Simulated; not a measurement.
Pb2TiO4:
```
CELL_PARAMETERS angstrom
      3.82743     0.00000     0.00000
      0.00000     3.82743     0.00000
      0.00000     0.00000    34.00000
ATOMIC_POSITIONS crystal
  Pb 0.50000 0.50000 0.44285
  O  0.00000 0.00000 0.44233
  Ti 0.00000 0.00000 0.50000
  O  0.50000 0.00000 0.50000
  O  0.00000 0.50000 0.50000
  Pb 0.50000 0.50000 0.55715
  O  0.00000 0.00000 0.55767
```
The layer is periodic in x and y and isolated along z.

In-plane strain on the r²SCAN+D4-relaxed layer, atoms relaxed; r²SCAN+D4 in a plane-wave PAW code. Band edges on the k-mesh, from the upper vacuum level. Strained cells keep their symmetry and size, so buckling under compression is not allowed; words on stability below refer to the unstrained layer.

| strain x / y (%) | ΔE (meV/atom) | tension xx (N/m) | tension yy (N/m) | thickness (Å) | VBM (eV) | CBM (eV) |
|---|---|---|---|---|---|---|
| -4 / -4 | 47.7 | -10.28 | -10.28 | 4.14 | -3.90 | -2.03 |
| -2 / -2 | 11.0 | -4.47 | -4.47 | 4.01 | -4.15 | -2.31 |
| -1 / 0 | 1.1 | -1.68 | -0.37 | 3.94 | -4.34 | -2.49 |
| 0 / 0 | 0.0 | 0.00 | 0.00 | 3.92 | -4.40 | -2.54 |
| 1 / 0 | 1.0 | 1.51 | 0.34 | 3.91 | -4.46 | -2.59 |
| 2 / 2 | 9.4 | 3.38 | 3.38 | 3.87 | -4.63 | -2.73 |
| 4 / 4 | 35.0 | 6.01 | 6.01 | 3.82 | -4.83 | -2.88 |

Space group P4/mmm (perovskite (001) sheet A2BX4). The layer was typed in or built on a layer type; whether it exists free-standing was not checked. The r²SCAN+D4 relaxation kept the symmetry of its start; its stability against distortions is not shown here. The run is not spin-polarised. Spin–orbit coupling is left out wherever it is not named.

Potentials: the later of the program's two PAW sets.

Edges and masses are those of Kohn–Sham bands, whose gap is no quasiparticle gap.
